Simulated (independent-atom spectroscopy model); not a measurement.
**X-ray reflectivity of GaP / GaAs**

Simulated: specular X-ray reflectivity by Parratt recursion with Névot-Croce roughness and Henke factors; no beam divergence or background; θ is the grazing angle of incidence, not 2θ. Photon energy 10000 eV; layers from the top.

```tsv
layer	density (g/cm³)	thickness (nm)	roughness of its top (nm)
GaP	3.82	1.92	0.13
GaAs	5.32	substrate	0.64
```

```tsv
θ (°)	log₁₀ R
0.1	-0.01
0.15	-0.01
0.2	-0.03
0.25	-0.40
0.3	-1.21
0.35	-1.66
0.4	-2.01
0.45	-2.30
0.5	-2.56
0.55	-2.80
0.6	-3.01
0.65	-3.21
0.7	-3.39
0.75	-3.55
0.8	-3.69
0.85	-3.81
0.9	-3.92
0.95	-4.01
1	-4.09
1.05	-4.15
1.1	-4.21
1.15	-4.27
1.2	-4.32
1.25	-4.37
1.3	-4.42
1.35	-4.47
1.4	-4.52
1.45	-4.57
1.5	-4.62
1.55	-4.68
1.6	-4.73
1.65	-4.79
1.7	-4.84
1.75	-4.90
1.8	-4.95
1.85	-5.01
1.9	-5.06
1.95	-5.12
2	-5.17
2.05	-5.22
2.1	-5.27
2.15	-5.32
2.2	-5.37
2.25	-5.42
2.3	-5.47
2.35	-5.51
2.4	-5.55
2.45	-5.60
2.5	-5.64
2.55	-5.68
```

The reflectivity stays below one half from 0.25° on. Away from its ends the grid shows no minima deeper than 0.02 in log₁₀ R, and log₁₀ R is -5.7 at 2.55°.
